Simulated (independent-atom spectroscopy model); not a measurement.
## EuCo₂Ge₂: microprobe k-ratios

Material: EuCo₂Ge₂, density 8.313 g/cm³ (from a DFT-relaxed cell). Simulated microprobe data: single-scattering Monte Carlo (8000 tracks, Dirac elastic cross sections, Joy-Luo stopping), k-ratios against notional pure-element standards, absorption on the way out, no fluorescence or Coster-Kronig feeding. H to Be give no line.

Input settings:

```yaml
task: "epma"
elements: ["Eu", "Co", "Ge"]
counts: [1, 2, 2]
density: 8.313   # g/cm^3
beam_energy: 25.0   # keV
take_off_angle: 52.5   # deg
```

Beam 25 keV at normal incidence, take-off angle 52.5°.

```
 line  mass share (%)  k-ratio  k / mass fraction  escaping fraction  mean depth (nm)
Eu Lα            36.6    0.350               0.96               0.93              430
Co Kα            28.4    0.296               1.04               0.95              420
Ge Lα            35.0    0.133               0.38               0.21              520
```

Run: 0.97 s of CPU time on 1 thread of Intel(R) Xeon(R) Processor @ 2.60GHz (shared host), peak memory 0.87 GiB. The time includes the standards where they had not yet been cached.
